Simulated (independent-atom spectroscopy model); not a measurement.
Simulated ion backscattering from a thin film (Rutherford cross sections with L'Ecuyer screening, mean atomic weights, no energy loss or resonances); ideal resolution, and atoms about as light as the ion give no peak. Conditions: 0.3 MeV ¹H ions, scattering angle 150°.

Question: Which composition gives this spectrum?

```tsv
energy (keV)	relative intensity
237.1	3.8
262.4	3.3
282.8	7.1
291.6	100.0
```

In this model the signal per atom, relative to the largest, is 0.0217 for the peak at 237.1, 0.0666 for the peak at 262.4, 0.284 for the peak at 282.8, 1.00 for the peak at 291.6.

A. Cs₄Si₂CuO₇
B. Cs₂SiCu₂O₆
C. Cs₂Si₃Cu₃O₁₄
D. Cs₂Si₂Cu₃O₆

Answer: A. Assignments: 237.1 O, 262.4 Si, 282.8 Cu, 291.6 Cs. Intensity over signal per atom gives O 3.8/0.0217 ≈ 170, Si 3.3/0.0666 ≈ 50, Cu 7.1/0.284 ≈ 25, Cs 100.0/1.00 ≈ 100, in the ratio 7 : 2 : 1 : 4.
